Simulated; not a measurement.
Relaxed-ion elastic tensor of Si in space group Ia-3 (No. 206; Si on 16c) in GPa (Voigt order), PBEsol in a plane-wave PAW code; density 2.59 g/cm³, 18.00 Å³ per atom.

```
 171  49.6  49.6   0.0   0.0   0.0
49.6   171  49.6   0.0   0.0   0.0
49.6  49.6   171   0.0   0.0   0.0
 0.0   0.0   0.0  60.6   0.0   0.0
 0.0   0.0   0.0   0.0  60.6   0.0
 0.0   0.0   0.0   0.0   0.0  60.6
```

Task: Is the crystal mechanically stable?

Result: Yes: the smallest eigenvalue of C is 60.6 GPa.

Task: Work out the Voigt, Reuss and Hill averages.

Result: K_V = 90.1, K_R = 90.1, K_H = 90.1; G_V = 60.6, G_R = 60.6, G_H = 60.6 GPa.

Task: Give Young's modulus, Poisson's ratio, Pugh's ratio and the universal anisotropy index.

Result: E = 9KG/(3K + G) = 149 GPa; ν = 0.23; K/G = 1.49 (brittle by the Pugh limit of 1.75); A_U = 5G_V/G_R + K_V/K_R − 6 = 0.00.

Task: Estimate the sound speeds and the Debye temperature.

Result: v_l = √((K + 4G/3)/ρ) = 8120 m/s, v_t = √(G/ρ) = 4840 m/s, mean 5350 m/s; Θ = (h/k)(3n/4πV)^(1/3) v_m = 608 K.

Task: Give the Zener ratio and Young's modulus along [100], [110] and [111].

Result: A = 2C44/(C11 − C12) = 1.00; 1/E = S11 − 2(S11 − S12 − S44/2)Γ with Γ = 0, 1/4, 1/3 gives 149, 149, 148 GPa.

Task: Solve the Christoffel equation for the three sound speeds along [100], [110], [111].

Result: Eigenvalues of C_ijkl n_j n_l equal ρv². In km/s, slowest first: [100] 4.83, 4.83, 8.12; [110] 4.83, 4.84, 8.12; [111] 4.84, 4.84, 8.12.

The workflow started from an entry of the Crystallography Open Database (COD), which files this formula under 3 space groups. It is not the phase usual at ambient conditions (space group No. 227). The cell was relaxed with PBEsol under the symmetry of its start; of distortions, only those at the zone centre were tested. As this level gives no gap, shear constants depend on the k-mesh and smearing (Fermi–Dirac, 0.1 eV here).

Potentials: the later of the program's two PAW sets.
